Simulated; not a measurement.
Property card for CoC

CoC:
```
CoC
1.0
    0.00000     1.99140     1.99140
    1.99140     0.00000     1.99140
    1.99140     1.99140     0.00000
Co C
1 1
Direct
  0.00000   0.00000   0.00000
  0.50000   0.50000   0.50000
```
The run is spin-polarised; directions of the spins, atom by atom: ↑ 0.

Space group Fm-3m (No. 225), rock salt; conventional cell a = b = c = 3.983 Å, α = β = γ = 90.00°.

Method: r²SCAN in a plane-wave PAW code. The cell and atoms are relaxed at this level. Other levels are named where they apply.

Cell and energy:

```json
{
  "volume_per_atom": "7.90 Å³",
  "density": "7.46 g/cm³",
  "Formation energy from the elements (no fitted shifts)": "0.86 eV/atom"
}
```

Electronic structure:

```json
{
  "electronic_character": "metallic (no gap)",
  "Density of states at the Fermi level": "0.70 states/eV per atom (mean over ±0.08 eV)"
}
```

Magnetism:

```json
{
 "magnetic_order": "ferromagnetic",
 "net_moment": "0.22 μB per atom"
}
```

Mechanics:

```json
{
  "Bulk modulus (Birch–Murnaghan fit)": "3220 kbar",
  "Pressure derivative B′": "4.4"
}
```

The start of the workflow was typed in or built on a structure type; neither database checked (COD, Materials Project) lists it. Its standing as an ambient phase is unchecked. The r²SCAN relaxation kept the symmetry of its start; its stability against distortions is not shown here. Magnetic state: ferromagnetic, the only order run, not a proven ground state. The cell computed holds one magnetic atom, so no antiferromagnetic order was within reach. Its formation energy is positive at this level, so the cell may be metastable or incomplete. Other orbital occupations within this spin state were not tried. For itinerant 3d metals, meta-GGAs of the SCAN family and hybrids are commonly reported to give too large moments. The references are the lowest solids computed at this level, not always the standard phases.

Potentials: the earlier of the program's two PAW sets. The files were generated under PBE; for other functionals the program regenerates the frozen cores, and for LDA and PBEsol the local potential too.
